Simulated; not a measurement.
Problem. B₂O₃ in space group P3_121 (No. 152; B on 6c, O on 6c, O on 3a) is relaxed with LDA (plane waves, PAW). What lattice parameters of the conventional cell result?

Solution. a = 4.289 Å, c = 8.052 Å.

Problem. Give the free coordinates with the occupied sites.

Solution. In one choice of origin and axes:

```csv
atom,site,symmetry,x,y,z
B,6c,1,0.3954,0.1528,0.1068
O,6c,1,0.1630,0.5613,0.4584
O,3a,.2.,0.1474,0.1474,0.0000
```

Problem. Is it a metal or does it have a gap at this level?

Solution. A gap of 6.37 eV, indirect.

The workflow started from a Materials Project entry (that database holds measured and hypothetical structures alike); the Crystallography Open Database files this formula in space group No. 152, but the cells were not matched. Whether it is the stable phase at ambient conditions was not checked. The cell was relaxed with LDA under the symmetry of its start; phonons on a q-mesh show no instability.

Potentials: the later of the program's two PAW sets.
